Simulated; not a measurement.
## Mg3NiSe4 and its competing phases

The calculation used an electronic-structure code, DFT PBE, scalar-relativistic, plane waves, PAW. Settings: cutoff 420 eV, Γ-centred meshes spaced at most about 0.3 Å⁻¹, and about 0.25 Å⁻¹ or finer for metals (2π included), Gaussian smearing. Cells run with spin keep no moment; the others have no spin polarisation.

Formation energies are uncorrected and refer to the elements' standard structures at the same level.

Temperature and zero-point effects are left out. No Hubbard U is applied to the 3d shell of Ni. The reference form of Se is held partly by dispersion forces, which this level lacks.


The candidate was reached from: Mg and Ni ordered on rock salt sites.

```cif
data_structure
_symmetry_space_group_name_H-M 'P4/mmm'
_symmetry_Int_Tables_number 123
_cell_length_a 3.8285
_cell_length_b 3.8285
_cell_length_c 10.6676
_cell_angle_alpha 90.000
_cell_angle_beta 90.000
_cell_angle_gamma 90.000
_cell_volume 156.36
loop_
_atom_site_label
_atom_site_type_symbol
_atom_site_symmetry_multiplicity
_atom_site_Wyckoff_symbol
_atom_site_fract_x
_atom_site_fract_y
_atom_site_fract_z
_atom_site_occupancy
Mg1 Mg 1 a 0.00000 0.00000 0.00000 1
Mg2 Mg 2 h 0.50000 0.50000 0.25731 1
Ni1 Ni 1 b 0.00000 0.00000 0.50000 1
Se1 Se 2 g 0.00000 0.00000 0.26724 1
Se2 Se 1 d 0.50000 0.50000 0.50000 1
Se3 Se 1 c 0.50000 0.50000 0.00000 1
```

**Question.** Is it stable, and against what?

**Answer.** Not stable. Its formation energy is -0.890 eV/atom. The lowest competing mixture at this composition is this:

| phase | space group | source | share of atoms | ΔE_f (eV/atom) |
| --- | --- | --- | --- | --- |
| MgSe | P6_3mc (No. 186) | Materials Project | 0.7500 | -1.261 |
| Ni3Se2 | R32 (No. 155) | COD | 0.1042 | -0.263 |
| Ni3Se4 | Fd-3m (No. 227) | Materials Project | 0.1458 | -0.307 |

The mixture lies at -1.018 eV/atom, and the candidate lies at least 128 meV/atom above it (127 meV/atom from unrounded values). The candidate matches no cell in the subsets of the Crystallography Open Database and the Materials Project at hand. Whether it is a true minimum wasn't tested by phonons.
